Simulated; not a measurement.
Level of theory: DFT PBE, scalar-relativistic, plane waves, PAW. Cutoff 420 eV, Γ-centred meshes of about 0.25 Å⁻¹ or finer for metals and 0.3 Å⁻¹ for insulators (2π included), Gaussian smearing. No spin polarisation.

A search for Bi₂Te₅ relaxed 23 candidates briefly (structure types from databases with the species swapped, cells proposed by chemical analogy and random cells on Wyckoff sites, of up to 14 atoms) and refined the best few.

Formation energies are uncorrected and refer to the elements' standard structures at the same level.

**Question.** What is the best cell found for Bi₂Te₅?

**Answer.** Space group R-3m (No. 166), trigonal, a = 4.669 Å, c = 37.983 Å. Bi is surrounded by 6 Te at 3.16–3.29 Å; around Te on a site of symmetry 3m lie 3 Bi at 3.16 Å and 3 Te at 3.39 Å; Te on a site of symmetry -3m has 6 Bi at 3.29 Å; Te on a second site of symmetry 3m has 3 Te at 3.06 Å and 3 Te at 3.39 Å. It came from a cell proposed by chemical analogy (R-3m). The next of the refined candidates, in R-3m (No. 166), is level with it within the noise. Its energy over the elements is −0.07 eV/atom, and it has no gap on the mesh. Its phonons weren't computed. 2 candidates of the short list didn't finish refining.

Space group R-3m:H (No. 166). a = 4.669 Å, b = 4.669 Å, c = 37.983 Å, α = 90.00°, β = 90.00°, γ = 120.00°
| atom | site | symmetry | x | y | z |
| --- | --- | --- | --- | --- | --- |
| Bi | 6c | 3m | 0.3333 | 0.6667 | 0.9503 |
| Te | 6c | 3m | 0.6667 | 0.3333 | 0.9067 |
| Te | 3a | -3m | 0.0000 | 0.0000 | 0.0000 |
| Te | 6c | 3m | 0.3333 | 0.6667 | 0.8143 |

It is the lowest that this search found, not a proven ground state; larger cells weren't tried, and a mixture of other phases may lie lower. Spin–orbit coupling, which can matter for Bi and Te, is left out. The reference form of Te is held partly by dispersion forces, which this level lacks. The runs of the search kept here took about 200 CPU minutes on AMD EPYC 7R43 64-Core Processor (Zen 3), a shared host. Some structure types and database cells were kept out of the candidates from the start, so a known form may be missing.
